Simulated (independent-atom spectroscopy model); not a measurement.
Gd₃Cd: ion backscattering

Material: Gd₃Cd, density 8.154 g/cm³ (from a DFT-relaxed cell). Calculated for a thin film: kinematic factor at the mean atomic weight, Rutherford cross section in the laboratory frame with L'Ecuyer screening, area = atoms × cross section. Energy loss, isotope splitting and nuclear resonances are left out, resolution is ideal, and atoms about as light as the ion give no peak.

Conditions: 3 MeV ⁷Li ions, scattering angle 160°.

| energy (keV) | assignment | relative intensity | kinematic factor | cross section (b/sr) |
| --- | --- | --- | --- | --- |
| 2354 | Cd | 18.8 | 0.7847 | 3.12 |
| 2523 | Gd | 100.0 | 0.8410 | 5.55 |
